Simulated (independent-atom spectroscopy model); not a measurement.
Model calculation of the refractive index n = 1 − δ + i β from Henke atomic scattering factors, independent atoms; the tables cover 30 eV to 30 keV.

The intended calculation: La₃Ir₂, density 9.969 g/cm³, photon energy 6930.3 eV.

Problem. This was typed. What does the program do?

```yaml
formula: La2Ir3
density: 9.969   # g/cm3
photon_energy: 6930.3   # eV
```

Solution. It runs and returns δ = 3.291e-05, β = 5.096e-06. The atom counts were typed in reverse order, La₂Ir₃ for La₃Ir₂. The sound input gives δ = 3.296e-05 and β = 5.836e-06.
